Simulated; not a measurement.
Ta2CH2O2:
```yaml
crystal:
  lattice:
    - [3.18307, 0.00000, 0.00000]
    - [-1.59154, 2.75662, 0.00000]
    - [0.00000, 0.00000, 40.00000]
  atoms:
    - { symbol: H, position: [0.33333, 0.66667, 0.41429] }
    - { symbol: O, position: [0.33333, 0.66667, 0.43851] }
    - { symbol: Ta, position: [0.66667, 0.33333, 0.47239] }
    - { symbol: C, position: [0.00000, 0.00000, 0.50000] }
    - { symbol: Ta, position: [0.33333, 0.66667, 0.52761] }
    - { symbol: O, position: [0.66667, 0.33333, 0.56149] }
    - { symbol: H, position: [0.66667, 0.33333, 0.58571] }
```
Free-standing layer in the xy plane with vacuum along z and no interaction between images.

Relaxed with r²SCAN+D4. Special points in fractions of this cell's reciprocal vectors: Γ (0.000, 0.000, 0.000); M (0.500, 0.000, 0.000); K (0.333, 0.333, 0.000).

**Question.** List the band energies nearest the Fermi level at these points for r²SCAN+D4 with spin–orbit coupling in a plane-wave PAW code.

**Answer.** In eV from the Fermi level; about four levels below and three above (degenerate sets whole), none deeper than 8.9 eV; points with the same levels are listed once.

```
k                    below                above
-  -----------------------  -------------------
Γ  -0.29 -0.29 -0.24 -0.24  1.17 1.17 1.89 1.89
M  -4.80 -4.80 -4.21 -4.21  1.65 1.65 1.88 1.88
K  -0.58 -0.58 -0.37 -0.37  2.20 2.20 2.40 2.40
```

Space group P-3m1 (M2XT2 MXene (fcc sites)-type). The layer was typed in or built on a layer type; whether it exists free-standing was not checked. The r²SCAN+D4 relaxation kept the symmetry of its start; its stability against distortions is not shown here. No spin polarisation was allowed.

Potentials: the later of the program's two PAW sets.
